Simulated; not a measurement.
S (P2/c), relaxed with LDA (plane waves, PAW): a = 7.867 Å, b = 12.798 Å, c = 8.626 Å, α = γ = 90.00°, β = 121.86°.

| Property | Result |
|---|---|
| gap (eV) | 1.71 |

The same phase is relaxed and computed with r²SCAN+D4 in the same code. What are the cell and these values now?

a = 8.192 Å, b = 13.158 Å, c = 9.155 Å, α = 90.00°, β = 122.42°, γ = 90.00°.

- gap (eV) = 2.40

Not the usual ambient phase: S, P2/c (Pearson symbol mP32). Weakly bound layers, chains or molecules computed without a dispersion correction, so cells and soft constants are ill determined: S, P2/c (Pearson symbol mP32) with LDA. All cells were relaxed under the symmetry of their starts (and spin orders); stability against distortions was not tested throughout.

Potentials: the later of the program's two PAW sets.

The program is a plane-wave DFT code.
